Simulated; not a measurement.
Here is the system:

TePb:
```
TePb
1.0
    5.53193     0.00000     0.00000
   -2.76596     4.79079     0.00000
    0.00000     0.00000     6.47809
Pb Te
2 2
Direct
  0.66667   0.33333   0.75000
  0.33333   0.66667   0.25000
  0.66667   0.33333   0.25000
  0.33333   0.66667   0.75000
```

This is the HSE06-relaxed structure.

Question: All from the unnamed program at the HSE06 level (PAW), unless another level is named. Give the band gap.

Answer: 1.59 eV (smallest direct gap 1.61 eV).

Question: Predict the conduction-band minimum.

Answer: on the K–Γ line, 69 % of the way from K (6 equivalent valleys).

Question: And the valence-band maximum?

Answer: at H.

Space group P6_3/mmc. A made-up cell: these elements were put on the sites of a structure type; neither database checked (COD, Materials Project) lists it. It is not the phase usual at ambient conditions (space group No. 225). Symmetry was held in the HSE06 relaxation; whether a distortion lowers the energy is not shown. The hybrid was solved on a coarse mesh, the path and, where they were found, the r²SCAN edge points; its band edges are the extreme levels among these. Spin–orbit coupling is left out wherever it is not named.

Potentials: the later of the program's two PAW sets.
